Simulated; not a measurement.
input.yaml

```yaml
crystal:
  lattice:
    - [0.0, 3.741, 3.741]
    - [3.741, 0.0, 3.741]
    - [3.741, 3.741, 0.0]
  atoms:
    - { symbol: Na, position: [0.75, 0.75, 0.75] }
    - { symbol: Na, position: [0.5, 0.5, 0.5] }
    - { symbol: Pt, position: [0.125, 0.125, 0.125] }
    - { symbol: Pt, position: [0.625, 0.125, 0.125] }
    - { symbol: Pt, position: [0.125, 0.125, 0.625] }
    - { symbol: Pt, position: [0.125, 0.625, 0.125] }
basis:
  ecutwfc: 500
kpoints:
  mp_grid: { grid: [4, 4, 4] }
hamiltonian:
  xc: r2scan
scf:
  occupations: { method: gaussian, width: 0.1 }
output:
  forces: true
  stress: true
  eigenvalues: true
```

Command:
```bash
dft run input.yaml --threads 1 --pin off --max-ram 2560MiB --backend cpu --events-out ev --progress --plain --runs-dir out
```

These are results of DFT r2SCAN, scalar-relativistic, plane waves, PAW, not measurements.

Abridged output (iterations and final results):

```
SCF iter   1: F=—  HF=-53126.617338 eV  |F-HF|=—  |Δ(HF+E_count)|=         —  Δρ=1.18e-2  dr2=1.11e-1  dr2_τ=9.12e-2  ethr=1.77e-3  ⟨swp⟩=5.6  Hψ=1478  notcnv=0  defer=8
SCF iter   2: F=—  HF=-53126.677145 eV  |F-HF|=—  |Δ(HF+E_count)|=   5.98e-2  Δρ=8.79e-3  dr2=7.27e-2  dr2_τ=1.26e-2  ethr=1.23e-4  ⟨swp⟩=2.0  Hψ=860  notcnv=0  defer=28
SCF iter   3: F=—  HF=-53126.654640 eV  |F-HF|=—  |Δ(HF+E_count)|=   2.25e-2  Δρ=1.19e-3  dr2=2.27e-3  dr2_τ=3.24e-4  ethr=8.08e-5  ⟨swp⟩=2.1  Hψ=659  notcnv=0  defer=20
automatic band count: iteration 3 solves 53 bands in place of 54: the levels show a gap, and the empty bands left out lie too high to hold charge; the band table lists the bands solved (type scf.n_extra_bands for more)
SCF iter   4: F=—  HF=-53126.654257 eV  |F-HF|=—  |Δ(HF+E_count)|=   3.83e-4  Δρ=3.28e-4  dr2=5.99e-5  dr2_τ=1.22e-5  ethr=2.52e-6  ⟨swp⟩=2.2  Hψ=604  notcnv=0  defer=12
automatic band count: iteration 4 solves 52 bands in place of 53: the levels show a gap, and the empty bands left out lie too high to hold charge; the band table lists the bands solved (type scf.n_extra_bands for more)
SCF iter   5: F=—  HF=-53126.654257 eV  |F-HF|=—  |Δ(HF+E_count)|=   6.57e-8  Δρ=7.17e-5  dr2=1.73e-6  dr2_τ=4.27e-7  ethr=6.65e-8  ⟨swp⟩=2.0  Hψ=652  notcnv=0  defer=12
SCF iter   6: F=—  HF=-53126.654260 eV  |F-HF|=—  |Δ(HF+E_count)|=   2.80e-6  Δρ=1.52e-5  dr2=1.70e-7  dr2_τ=3.02e-8  ethr=1.92e-9  ⟨swp⟩=2.2  Hψ=607  notcnv=0  defer=12
SCF iter   7: F=-53126.654260 eV  HF=-53126.654260 eV  |F-HF|=5.11e-9  |Δ(HF+E_count)|=   8.32e-8  Δρ=3.05e-6  dr2=6.76e-9  dr2_τ=8.10e-10  ethr=1.11e-10  ⟨swp⟩=7.9  Hψ=1485  notcnv=0
SCF 1 converged in 7 iterations: F = -53126.654260 eV  dr2 = 6.76e-9
SCF converged after 7 iterations
Free energy (F): -53126.654260 eV
Harris-Foulkes:  -53126.654260 eV  (|F-HF|=5.11e-9)
Internal energy: -53126.638453 eV  (E = F + TS)
E sigma→0 (E₀):  -53126.646357 eV
Entropy (-TS):   -0.015807 eV (-2.634 meV/atom)
Fermi energy:    13.952582 eV
--- Per-component energies (eV) ---
  E_band       = -1450.871129
  E_kinetic    = 2798.991363
  E_local      = -10607.378259  (includes V_loc(G=0)·N_el)
  E_nonlocal   = 1038.469506
  E_hartree    = 3994.097778
  E_xc         = -1076.896720
  E_vxc        = -1466.406179  (∫ρ·V_xc dr)
  E_paw        = -38455.998678  (= ΣΔE_a)
  E_vpaw       = -1300.352659  (= ΣTr[D̂ρ^β])
  E_aug_tail   = 0.000578  (compensation charges beyond the density's cutoff)
  E_vtau       = 97.613096  (kinetic-family band-sum trace: ∫τ·v_τ [+ j·A + Jᵃ·Aᵃ] dr)
  E_ewald      = -10816.945508
  E_core_change = -0.978512  (= ΣΔE_core)
  E_smearing   = -0.015807  (= −TS)
--- Forces (eV/Å), atoms counted from 1 ---
  atom   1  Na     0.00000000     0.00000000     0.00000000
  atom   2  Na     0.00000000     0.00000000     0.00000000
  atom   3  Pt     0.00000000     0.00000000     0.00000000
  atom   4  Pt     0.00000000     0.00000000     0.00000000
  atom   5  Pt     0.00000000     0.00000000     0.00000000
  atom   6  Pt     0.00000000     0.00000000     0.00000000
--- Stress (GPa, compression-positive) ---
        1.874565       0.000000       0.000000
        0.000000       1.874565       0.000000
        0.000000       0.000000       1.874565
  P = ⅓ Tr σ = 1.8746 GPa (18.746 kbar)
--- Band table (eV; the first three rows and the last of 8) ---
  k-point 0: bands = ["-85.9642", "-85.9140", "-85.9140", "-85.9140", "-40.2990", "-39.7906", "-39.7906", "-39.7906", "-39.4969", "-39.4969", "-39.3773", "-39.3692", "-39.3619", "-39.3619", "-39.3619", "-39.2545", "-39.2545", "-39.2545", "-9.8287", "-9.8287", "-9.8287", "-9.7887", "-9.7887", "-9.7887", "5.0854", "8.1664", "8.2202", "8.2202", "8.2202", "9.4502", "9.4502", "9.9531", "9.9531", "9.9531", "13.0207", "13.0207", "13.0207", "13.0692", "13.0692", "13.0692", "13.2851", "13.2851", "15.5788", "15.5883", "15.5883", "15.5883", "16.4552", "16.4552", "16.4552", "18.9129", "18.9129", "21.2356"]
  k-point 1: bands = ["-85.9590", "-85.9193", "-85.9140", "-85.9140", "-40.2375", "-39.8080", "-39.7715", "-39.7715", "-39.4812", "-39.4812", "-39.4191", "-39.3705", "-39.3701", "-39.3701", "-39.3680", "-39.2826", "-39.2826", "-39.2545", "-9.8305", "-9.8305", "-9.8284", "-9.7905", "-9.7868", "-9.7868", "5.6358", "8.4051", "8.5715", "8.5715", "8.6133", "9.6984", "9.6984", "9.9338", "10.3249", "10.3249", "11.9087", "12.3848", "12.3848", "12.8416", "12.8416", "13.0360", "13.1271", "13.1271", "13.3870", "13.9304", "13.9304", "15.5880", "16.2950", "17.4786", "17.4786", "19.0454", "19.0454", "21.7556"]
  k-point 2: bands = ["-85.9517", "-85.9266", "-85.9140", "-85.9140", "-40.1596", "-39.8389", "-39.7516", "-39.7516", "-39.4711", "-39.4469", "-39.4469", "-39.3988", "-39.3988", "-39.3712", "-39.3672", "-39.3096", "-39.3096", "-39.2545", "-9.8321", "-9.8321", "-9.8306", "-9.7896", "-9.7850", "-9.7850", "6.3200", "8.9004", "8.9004", "9.0850", "9.2809", "9.9628", "10.5345", "10.5345", "10.5930", "10.9937", "10.9937", "11.0475", "11.4465", "11.4465", "11.7223", "11.7223", "12.9788", "12.9788", "13.0031", "13.2838", "13.2838", "15.5878", "16.3890", "17.6855", "17.6855", "19.2839", "19.2839", "22.5573"]
  k-point 7: bands = ["-85.9391", "-85.9391", "-85.9140", "-85.9140", "-40.0082", "-40.0082", "-39.7103", "-39.7103", "-39.4790", "-39.4790", "-39.4186", "-39.4186", "-39.3687", "-39.3687", "-39.3474", "-39.3474", "-39.3087", "-39.3087", "-9.8382", "-9.8382", "-9.8090", "-9.8090", "-9.7803", "-9.7803", "7.8443", "7.8443", "9.3515", "9.3515", "10.0928", "10.0928", "10.2121", "10.2121", "10.7875", "10.7875", "11.0742", "11.0742", "11.2377", "11.2377", "11.9408", "11.9408", "12.4186", "12.4186", "12.9101", "12.9101", "13.7288", "13.7288", "15.1667", "15.1667", "19.9027", "19.9027", "21.0014", "21.0014"]
```

Self-consistency was reached.

It took 6.4 s on 1 thread of Arm Neoverse V2, with other jobs on the host, peak memory 0.6 GiB.

The k mesh is coarse. Spin–orbit coupling is left out, which can shift energies with elements as heavy as these.